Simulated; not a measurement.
With PBEsol (plane waves, PAW), TiPt in the CsCl type structure (Pm-3m) relaxes to a = 3.141 Å. Its formation energy from the elements is -0.78 eV/atom, with no fitted shifts.

Electronic character: metallic (no gap). Gap from PBEsol with spin–orbit coupling: none (metallic).

The bulk modulus is 2020 kbar. The relaxed-ion elastic constants in GPa are C11 = 166, C12 = 220, C44 = 57.7. Bader charges are Pt -1.44, Ti +1.44 e.

The workflow started from an entry of the Crystallography Open Database (COD). Its standing as an ambient phase is unchecked. The cell was relaxed with PBEsol under the symmetry of its start. At this level the phase is mechanically unstable. No spin polarisation was allowed. As this level gives no gap, shear constants depend on the k-mesh and smearing (Fermi–Dirac, 0.1 eV here). The references are the lowest solids computed at this level, not always the standard phases. Scalar-relativistic: spin–orbit coupling is off unless named, which matters more the heavier the elements.

Potentials: the later of the program's two PAW sets.
